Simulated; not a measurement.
Relaxed TiO₂ (anatase):

```xyz
6
Lattice="-1.8849 1.8849 4.7777 1.8849 -1.8849 4.7777 1.8849 1.8849 -4.7777" Properties=species:S:1:pos:R:3 pbc="T T T"
Ti     0.0000     0.0000     4.7777
Ti     1.8849     0.0000     2.3889
O      0.0000     0.0000     2.7953
O      1.8849     0.0000     0.4064
O      1.8849     0.0000     4.3713
O      0.0000     0.0000     6.7602
```

In this cell atom 6 (O, nearest neighbour Ti at 1.928 Å; its periodic images, 3.77 Å or more away, move with it) is moved by s along Cartesian [110], unit vector (0.707, 0.707, 0.000); all other atoms and the cell stay fixed.

Computed with PBEsol (plane waves to 420 eV, PAW, scalar-relativistic). k mesh 10×10×10 (Γ-centred), Fermi-Dirac smearing 0.05 eV. E stands for the smeared free energy. Compression counts positive. Left out: 4 of 11 points, with atoms too close for the PAW data. The PAW data are the program's earlier set. TiO2 is run without spin polarisation. TiO2 was relaxed with its symmetry unable to fall. The zero of ΔE is the undisplaced structure.

Q: Estimate the ΔE (eV/cell) and P (GPa) for s (Å) = -0.348, -0.232, -0.116, 0.116, 0.232, 0.348.

A: 
```json
[
 {"s (Å)": "-0.348", "ΔE (eV/cell)": "0.591", "P (GPa)": "4.17"},
 {"s (Å)": "-0.232", "ΔE (eV/cell)": "0.252", "P (GPa)": "1.85"},
 {"s (Å)": "-0.116", "ΔE (eV/cell)": "0.061", "P (GPa)": "0.46"},
 {"s (Å)": "0.116", "ΔE (eV/cell)": "0.061", "P (GPa)": "0.46"},
 {"s (Å)": "0.232", "ΔE (eV/cell)": "0.252", "P (GPa)": "1.85"},
 {"s (Å)": "0.348", "ΔE (eV/cell)": "0.591", "P (GPa)": "4.17"}
]
```

(A displaced cell: forces are minus the slopes of the energy, force constants its curvatures, and phonons follow from these.)
